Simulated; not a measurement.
Consider the following.

C24H12O13Zn4:
```yaml
crystal:
  lattice:
    - [0.00000, 13.01688, 13.01688]
    - [13.01688, 0.00000, 13.01688]
    - [13.01688, 13.01688, 0.00000]
  atoms:
    - { symbol: O, position: [0.25000, 0.25000, 0.25000] }
    - { symbol: O, position: [0.75000, 0.75000, 0.75000] }
    - { symbol: Zn, position: [0.29343, 0.29343, 0.29343] }
    - { symbol: Zn, position: [0.29343, 0.29343, 0.11971] }
    - { symbol: Zn, position: [0.29343, 0.11971, 0.29343] }
    - { symbol: Zn, position: [0.11971, 0.29343, 0.29343] }
    - { symbol: Zn, position: [0.70657, 0.70657, 0.88029] }
    - { symbol: Zn, position: [0.70657, 0.70657, 0.70657] }
    - { symbol: Zn, position: [0.70657, 0.88029, 0.70657] }
    - { symbol: Zn, position: [0.88029, 0.70657, 0.70657] }
    - { symbol: O, position: [0.07165, 0.19501, 0.36667] }
    - { symbol: O, position: [0.19501, 0.07165, 0.36667] }
    - { symbol: O, position: [0.36667, 0.36667, 0.07165] }
    - { symbol: O, position: [0.36667, 0.36667, 0.19501] }
    - { symbol: O, position: [0.36667, 0.07165, 0.19501] }
    - { symbol: O, position: [0.36667, 0.19501, 0.07165] }
    - { symbol: O, position: [0.07165, 0.36667, 0.36667] }
    - { symbol: O, position: [0.19501, 0.36667, 0.36667] }
    - { symbol: O, position: [0.19501, 0.36667, 0.07165] }
    - { symbol: O, position: [0.07165, 0.36667, 0.19501] }
    - { symbol: O, position: [0.36667, 0.07165, 0.36667] }
    - { symbol: O, position: [0.36667, 0.19501, 0.36667] }
    - { symbol: O, position: [0.92835, 0.80499, 0.63333] }
    - { symbol: O, position: [0.80499, 0.92835, 0.63333] }
    - { symbol: O, position: [0.63333, 0.63333, 0.80499] }
    - { symbol: O, position: [0.63333, 0.63333, 0.92835] }
    - { symbol: O, position: [0.63333, 0.92835, 0.63333] }
    - { symbol: O, position: [0.63333, 0.80499, 0.63333] }
    - { symbol: O, position: [0.92835, 0.63333, 0.80499] }
    - { symbol: O, position: [0.80499, 0.63333, 0.92835] }
    - { symbol: O, position: [0.80499, 0.63333, 0.63333] }
    - { symbol: O, position: [0.92835, 0.63333, 0.63333] }
    - { symbol: O, position: [0.63333, 0.92835, 0.80499] }
    - { symbol: O, position: [0.63333, 0.80499, 0.92835] }
    - { symbol: C, position: [0.11123, 0.11123, 0.38877] }
    - { symbol: C, position: [0.38877, 0.38877, 0.11123] }
    - { symbol: C, position: [0.38877, 0.11123, 0.11123] }
    - { symbol: C, position: [0.11123, 0.38877, 0.38877] }
    - { symbol: C, position: [0.11123, 0.38877, 0.11123] }
    - { symbol: C, position: [0.38877, 0.11123, 0.38877] }
    - { symbol: C, position: [0.88877, 0.88877, 0.61123] }
    - { symbol: C, position: [0.61123, 0.61123, 0.88877] }
    - { symbol: C, position: [0.61123, 0.88877, 0.61123] }
    - { symbol: C, position: [0.88877, 0.61123, 0.88877] }
    - { symbol: C, position: [0.88877, 0.61123, 0.61123] }
    - { symbol: C, position: [0.61123, 0.88877, 0.88877] }
    - { symbol: C, position: [0.05372, 0.05372, 0.44628] }
    - { symbol: C, position: [0.44628, 0.44628, 0.05372] }
    - { symbol: C, position: [0.44628, 0.05372, 0.05372] }
    - { symbol: C, position: [0.05372, 0.44628, 0.44628] }
    - { symbol: C, position: [0.05372, 0.44628, 0.05372] }
    - { symbol: C, position: [0.44628, 0.05372, 0.44628] }
    - { symbol: C, position: [0.94628, 0.94628, 0.55372] }
    - { symbol: C, position: [0.55372, 0.55372, 0.94628] }
    - { symbol: C, position: [0.55372, 0.94628, 0.55372] }
    - { symbol: C, position: [0.94628, 0.55372, 0.94628] }
    - { symbol: C, position: [0.94628, 0.55372, 0.55372] }
    - { symbol: C, position: [0.55372, 0.94628, 0.94628] }
    - { symbol: C, position: [0.96084, 0.09255, 0.47331] }
    - { symbol: C, position: [0.09255, 0.96084, 0.47331] }
    - { symbol: C, position: [0.47331, 0.47331, 0.96084] }
    - { symbol: C, position: [0.47331, 0.47331, 0.09255] }
    - { symbol: C, position: [0.47331, 0.96084, 0.09255] }
    - { symbol: C, position: [0.47331, 0.09255, 0.96084] }
    - { symbol: C, position: [0.96084, 0.47331, 0.47331] }
    - { symbol: C, position: [0.09255, 0.47331, 0.47331] }
    - { symbol: C, position: [0.09255, 0.47331, 0.96084] }
    - { symbol: C, position: [0.96084, 0.47331, 0.09255] }
    - { symbol: C, position: [0.47331, 0.96084, 0.47331] }
    - { symbol: C, position: [0.47331, 0.09255, 0.47331] }
    - { symbol: C, position: [0.03916, 0.90745, 0.52669] }
    - { symbol: C, position: [0.90745, 0.03916, 0.52669] }
    - { symbol: C, position: [0.52669, 0.52669, 0.90745] }
    - { symbol: C, position: [0.52669, 0.52669, 0.03916] }
    - { symbol: C, position: [0.52669, 0.03916, 0.52669] }
    - { symbol: C, position: [0.52669, 0.90745, 0.52669] }
    - { symbol: C, position: [0.03916, 0.52669, 0.90745] }
    - { symbol: C, position: [0.90745, 0.52669, 0.03916] }
    - { symbol: C, position: [0.90745, 0.52669, 0.52669] }
    - { symbol: C, position: [0.03916, 0.52669, 0.52669] }
    - { symbol: C, position: [0.52669, 0.03916, 0.90745] }
    - { symbol: C, position: [0.52669, 0.90745, 0.03916] }
    - { symbol: H, position: [0.93156, 0.16476, 0.45184] }
    - { symbol: H, position: [0.16476, 0.93156, 0.45184] }
    - { symbol: H, position: [0.45184, 0.45184, 0.93156] }
    - { symbol: H, position: [0.45184, 0.45184, 0.16476] }
    - { symbol: H, position: [0.45184, 0.93156, 0.16476] }
    - { symbol: H, position: [0.45184, 0.16476, 0.93156] }
    - { symbol: H, position: [0.93156, 0.45184, 0.45184] }
    - { symbol: H, position: [0.16476, 0.45184, 0.45184] }
    - { symbol: H, position: [0.16476, 0.45184, 0.93156] }
    - { symbol: H, position: [0.93156, 0.45184, 0.16476] }
    - { symbol: H, position: [0.45184, 0.93156, 0.45184] }
    - { symbol: H, position: [0.45184, 0.16476, 0.45184] }
    - { symbol: H, position: [0.06844, 0.83524, 0.54816] }
    - { symbol: H, position: [0.83524, 0.06844, 0.54816] }
    - { symbol: H, position: [0.54816, 0.54816, 0.83524] }
    - { symbol: H, position: [0.54816, 0.54816, 0.06844] }
    - { symbol: H, position: [0.54816, 0.06844, 0.54816] }
    - { symbol: H, position: [0.54816, 0.83524, 0.54816] }
    - { symbol: H, position: [0.06844, 0.54816, 0.83524] }
    - { symbol: H, position: [0.83524, 0.54816, 0.06844] }
    - { symbol: H, position: [0.83524, 0.54816, 0.54816] }
    - { symbol: H, position: [0.06844, 0.54816, 0.54816] }
    - { symbol: H, position: [0.54816, 0.06844, 0.83524] }
    - { symbol: H, position: [0.54816, 0.83524, 0.06844] }
```

This is the PBE+D3(BJ)-relaxed structure.

All from plane-wave PAW PBE+D3(BJ), unless another level is named. Estimate the Bader charges.

O -1.23 to -1.19, Zn +1.32, C -0.03 to +1.59, H +0.09 e.

Space group Fm-3m. This is MOF-5 (IRMOF-1): Zn4O nodes linked by benzene-1,4-dicarboxylate. Whether it is the stable phase at ambient conditions was not checked. Symmetry was held in the PBE+D3(BJ) relaxation; its stability against distortions is not shown here.

Potentials: the later of the program's two PAW sets.
